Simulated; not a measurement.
Input:

InGaP2:
```xyz
4
Lattice="2.0267 1.1701 6.6448 -2.0267 1.1701 6.6448 0.0000 -2.3403 6.6448" Properties=species:S:1:pos:R:3 pbc="T T T"
In     0.0000     0.0000     9.9570
Ga     0.0000     0.0000    19.9301
P      0.0000     0.0000    17.5523
P      0.0000     0.0000     7.3806
```

This is the PBE-relaxed structure. x, y and z are the axes in which the lattice vectors are written.

Problem. All from PBE (plane waves, PAW), unless another level is named. Predict the formation energy from the elements (no fitted shifts).

Solution. -0.30 eV/atom.

Problem. And the band gap?

Solution. 0.53 eV (direct).

Problem. What about the electron effective mass?

Solution. 0.057, 0.057, 0.083 mₑ (principal values).

Problem. And the hole effective mass, band 1 of 2 at the edge?

Solution. 0.63 along x, 1.1 along z (mₑ).

Problem. And the weight of the valence-edge state by species (Voronoi cells)?

Solution. P 81 %, In 13 %, Ga 6 %.

Problem. What about the weight of the conduction-edge state by species (Voronoi cells)?

Solution. P 44 %, Ga 43 %, In 13 %.

Space group R3m. The workflow started from a Materials Project entry (that database holds measured and hypothetical structures alike); the Crystallography Open Database copy checked does not list it. With In and Ga taken as one species the cell has the higher symmetry F-43m, so it may be an ordered model of a mixed-site phase. Its standing as an ambient phase is unchecked. Symmetry was held in the PBE relaxation; whether a distortion lowers the energy is not shown. The references are the lowest solids computed at this level, not always the standard phases. Scalar-relativistic: spin–orbit coupling is off unless named, which matters more the heavier the elements.

Potentials: the later of the program's two PAW sets.
